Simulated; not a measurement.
SiO2:
```cif
data_O4Si2
_chemical_formula_sum 'Si2 O4'
_space_group_name_H-M_alt 'P 1'
_space_group_IT_number 1
_cell_length_a 5.25367
_cell_length_b 5.25367
_cell_length_c 5.25367
_cell_angle_alpha 60.000
_cell_angle_beta 60.000
_cell_angle_gamma 60.000
loop_
_space_group_symop_operation_xyz
  'x, y, z'
loop_
_atom_site_label
_atom_site_type_symbol
_atom_site_fract_x
_atom_site_fract_y
_atom_site_fract_z
_atom_site_occupancy
Si1 Si 0.75000 0.75000 0.75000 1
Si2 Si 0.50000 0.50000 0.50000 1
O1 O 0.62500 0.62500 0.12500 1
O2 O 0.62500 0.12500 0.62500 1
O3 O 0.62500 0.62500 0.62500 1
O4 O 0.12500 0.62500 0.62500 1
```

Relaxed with PBEsol.

Q: Decompose the optical modes at the zone centre into irreducible representations, and say which are infrared and Raman allowed.

A: Point group m-3m: Γ_opt = A2u + Eu + 2T1u + T2g + T2u. Infrared: T1u. Raman: T2g.

Q: Assign frequencies (DFPT, plane-wave PAW PBEsol; without the LO–TO term).

A: T2u 84i, Eu 339, T1u 405, T2g 745, T1u 1110, A2u 1184 cm⁻¹.

Space group Fd-3m. This is a known high-temperature phase of the composition, computed here at zero pressure and temperature. Symmetry was held in the PBEsol relaxation. At this level the phase is dynamically unstable (imaginary phonons).

Potentials: the later of the program's two PAW sets.
